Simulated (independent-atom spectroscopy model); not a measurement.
## Electron backscattering and penetration of Nb₂SnC

Material: Nb₂SnC, density 8.178 g/cm³ (from a DFT-relaxed cell). Simulated by single-scattering Monte Carlo in a thick homogeneous target (6000 tracks per energy, so values carry statistical noise): Dirac partial-wave elastic cross sections of free atoms and continuous slowing down by the Joy-Luo formula, without straggling or secondary electrons. Tracks are followed down to 3 % of the beam energy or 100 eV, whichever is larger.

Beam tilt 0° from the normal.

```csv
beam (keV),backscatter coefficient,mean exit energy / beam energy,depth holding 99 % of tracks (nm),median deposition depth (nm),radius holding 90 % of exits (nm)
3,0.35,0.71,61,18,30
5,0.36,0.71,130,38,64
20,0.36,0.72,1100,340,620
```

Run: 1.1 s of CPU time on 1 thread of Intel(R) Xeon(R) Processor @ 2.60GHz (shared host), peak memory 0.87 GiB.
